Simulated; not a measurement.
Input:

Ta₂SiN:
```
Ta2SiN
1.0
    3.19220     0.00000     0.00000
   -1.59610     2.76452     0.00000
    0.00000     0.00000    12.08006
Si Ta N
2 4 2
Direct
  0.33333   0.66667   0.75000
  0.66667   0.33333   0.25000
  0.33333   0.66667   0.09488
  0.66667   0.33333   0.59488
  0.66667   0.33333   0.90512
  0.33333   0.66667   0.40512
  0.00000   0.00000   0.00000
  0.00000   0.00000   0.50000
```

This is the PBEsol-relaxed structure. Tensor components refer to the Cartesian frame of this cell.

Q: All from PBEsol in a plane-wave PAW code, unless another level is named. Give the Poisson's ratio.

A: 0.34.

Q: Predict the elastic constants (relaxed ions, GPa).

A: C11 = 292, C12 = 199, C13 = 214, C33 = 362, C44 = 185.

Space group P6_3/mmc. The start of the workflow was typed in or built on a structure type; neither database checked (COD, Materials Project) lists it. Whether it is the stable phase at ambient conditions was not checked. Symmetry was held in the PBEsol relaxation; whether a distortion lowers the energy is not shown. No spin polarisation was allowed. As this level gives no gap, shear constants depend on the k-mesh and smearing (Fermi–Dirac, 0.1 eV here). On the denser mesh and wider smearing of the elastic run this cell carries a stress of 0.4 GPa. Spin–orbit coupling is left out wherever it is not named.

Potentials: the earlier of the program's two PAW sets. The files were generated under PBE; for other functionals the program regenerates the frozen cores, and for LDA and PBEsol the local potential too.
